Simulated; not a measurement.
# Property card for two-dimensional Nb2F2N

Nb$_{2}$F$_{2}$N:
```
CELL_PARAMETERS angstrom
      2.97190     0.00000     0.00000
     -1.48595     2.57374     0.00000
      0.00000     0.00000    38.00000
ATOMIC_POSITIONS crystal
  F  0.00000 0.00000 0.42613
  Nb 0.66667 0.33333 0.46460
  N  0.00000 0.00000 0.50000
  Nb 0.33333 0.66667 0.53540
  F  0.00000 0.00000 0.57387
```
The layer is periodic in x and y and isolated along z.

Method: PBE in a plane-wave PAW code. Lattice and atoms are relaxed at this level; other levels are named.

**Structure**

```json
{
  "In-plane lattice": "a = 2.972 Å",
  "distance_between_the_outermost_nuclei": "5.61 Å"
}
```

**Electronic structure**

```json
{
  "electronic_character": "metallic",
  "work_function": "4.34 eV",
  "Gap with spin–orbit coupling": "none"
}
```

**Phonons**

```json
{
  "highest_zone_centre_frequency": "17.55 THz",
  "Dynamical stability at Γ": "no clearly imaginary mode"
}
```

Space group P-3m1 (M2XT2 MXene (hcp sites)-type). The layer was typed in or built on a layer type; whether it exists free-standing was not checked. The PBE relaxation kept the symmetry of its start. The workflow began spin-polarised and lost its moments. As this level gives no gap, phonon frequencies hold no LO–TO term and depend on the k-mesh and smearing (Fermi–Dirac, 0.1 eV here). Spin–orbit coupling is left out wherever it is not named.

Potentials: the later of the program's two PAW sets.
